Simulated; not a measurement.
Consider the following.

AlP:
```
AlP
1.0
    0.00000     2.73931     2.73931
    2.73931     0.00000     2.73931
    2.73931     2.73931     0.00000
P Al
1 1
Cartesian
  4.10896   4.10896   4.10896
  0.00000   0.00000   0.00000
```

This is the r²SCAN-relaxed structure.

All from r²SCAN in a plane-wave PAW code, unless another level is named. Predict the hole effective mass, band 1 of 3 at the edge.

0.54 along [100], 6.2 along [110], 1.4 along [111] (mₑ).

Predict the conduction-band minimum.

at X (3 equivalent valleys).

Next, the weight of the conduction-edge state by species (Voronoi cells)?

Al 62 %, P 38 %.

Space group F-43m (zinc blende). The cell was relaxed with r²SCAN under the symmetry of its start; phonons on a q-mesh show no instability.

Potentials: the later of the program's two PAW sets.

Edges and masses are those of Kohn–Sham bands, whose gap is no quasiparticle gap.
